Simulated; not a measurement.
## Does relaxation matter for the field gradients of PbF2 with Ag replacing Pb?

Start: a supercell of PbF2 (fluorite type, Fm-3m) built from a Materials Project structure (computed, not necessarily an observed phase), with all atoms left at the host's positions.

```cif
data_AgPb7F16
_symmetry_space_group_name_H-M 'Fm-3m'
_symmetry_Int_Tables_number 225
_cell_length_a 11.8318
_cell_length_b 11.8318
_cell_length_c 11.8318
_cell_angle_alpha 90.000
_cell_angle_beta 90.000
_cell_angle_gamma 90.000
loop_
_atom_site_label
_atom_site_type_symbol
_atom_site_symmetry_multiplicity
_atom_site_Wyckoff_symbol
_atom_site_fract_x
_atom_site_fract_y
_atom_site_fract_z
Ag Ag 4 a 0.0000 0.0000 0.0000
Pb2 Pb 24 d 0.2500 0.2500 0.0000
Pb8 Pb 4 b 0.5000 0.5000 0.5000
F9 F 32 f 0.3750 0.3750 0.3750
F12 F 32 f 0.8750 0.6250 0.6250
```

One atom of each set is listed; the run and its k-mesh use a cell of 24 atoms with edges of 8.37, 8.37, 8.37 Å.

Method: Kohn–Sham DFT, PBE, plane waves and PAW, scalar-relativistic, 420 eV cutoff, Γ-centred 3×3×3 k-points, Fermi–Dirac smearing 0.01 eV, cell charge -1.

The largest force at the start is 0.33 eV/Å. Relaxing the ions at fixed cell moves them by 0.068 Å at most (atom 16, F) and 0.043 Å rms. End positions:

Ag (0.0000, 0.0000, 0.0000)
Pb2 (0.2500, 0.2500, 0.0000)
Pb8 (0.5000, 0.5000, 0.5000)
F9 (0.3765, 0.3765, 0.3765)
F12 (0.8717, 0.6283, 0.6283)

| site | moved (Å) | first shell before | first shell after | V_zz before (10²¹ V/m²) | η before |
| --- | --- | --- | --- | --- | --- |
| Ag | 0.000 | 8 F at 2.56 Å | 8 F at 2.63 Å | 0.00 | – |
| Pb2 | 0.000 | 8 F at 2.56 Å | 8 F at 2.54–2.57 Å | 5.10 | 0.34 |
| F9 | 0.030 | 4 Pb at 2.56 Å | 4 Pb at 2.53–2.57 Å | 0.22 | 0.00 |
| F12 | 0.068 | 3 Pb at 2.56 Å, 1 Ag at 2.56 Å | 3 Pb at 2.54 Å, 1 Ag at 2.63 Å | -0.49 | 0.00 |

**Question.** What are V_zz and η after the relaxation?

**Answer.** 

```
site  V_zz after  η after  change of V_zz
  Ag        0.00        –            0.00
 Pb2        5.02     0.10           -0.08
  F9       0.024     0.00           -0.19
 F12       -0.60     0.00           -0.11
```

The largest change of V_zz is on F9, from 0.22 to 0.024. The whole tensor moves most on Pb2, by 0.66 along its most changed direction. In per cent, |V_zz| changes by -2 on Pb (all sites that start above 0.5). Where |V_zz| stays above 0.1, η moves most on Pb2, from 0.34 to 0.10. Other sites without a gradient aren't listed.

The defect repeats with the cell of 24 atoms, so it feels its images: sites between two images don't show the values beside a lone defect, and zeros or small values of η there can come from the images' arrangement. A uniform background compensates the cell's charge. Spin–orbit coupling is left out, which by the program's warning shifts gradients at and beside heavy atoms such as Pb by some per cent, and by up to a factor of two.
Before: The neighbours have not yet relaxed around the defect (largest force 0.33 eV/Å), so a real crystal will differ.
After: The relaxation keeps the site symmetry m-3m of the start, so the impurity can't leave its site; a start off the site could end lower.

Of two timed runs behind this (inputs of 24 atoms), the shorter took 29 s of wall time and the longer 59 s, on one thread of Arm Neoverse V1. Launch command: `dft run input.yaml --threads 1 --pin off --max-ram 3072MiB --backend cpu --events-out ev --progress --plain --runs-dir out`. The machines were shared, and the program was a development build.
